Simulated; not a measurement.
NaCl:
```xyz
2
Lattice="0.0000 2.7321 2.7321 2.7321 0.0000 2.7321 2.7321 2.7321 0.0000" Properties=species:S:1:pos:R:3 pbc="T T T"
Na     0.0000     0.0000     0.0000
Cl     2.7321     2.7321     2.7321
```

x, y and z are the axes in which the lattice vectors are written.

### Question
Give the high-frequency dielectric tensor and the Born effective charge tensors of the independent atoms from DFPT, LDA in a plane-wave PAW code.

### Answer

ε∞:
```
2.67  0.00  0.00
0.00  2.67  0.00
0.00  0.00  2.67
```
Z* of atom 1 (Na), rows: field, columns: displacement, in e:
```
1.07  0.00  0.00
0.00  1.07  0.00
0.00  0.00  1.07
```
Z* of atom 2 (Cl), rows: field, columns: displacement, in e:
```
-1.07   0.00   0.00
 0.00  -1.07   0.00
 0.00   0.00  -1.07
```

Space group Fm-3m (rock salt). The cell was relaxed with LDA under the symmetry of its start; phonons on a q-mesh show no instability.

Potentials: the earlier of the program's two PAW sets. The files were generated under PBE; for other functionals the program regenerates the frozen cores, and for LDA and PBEsol the local potential too.
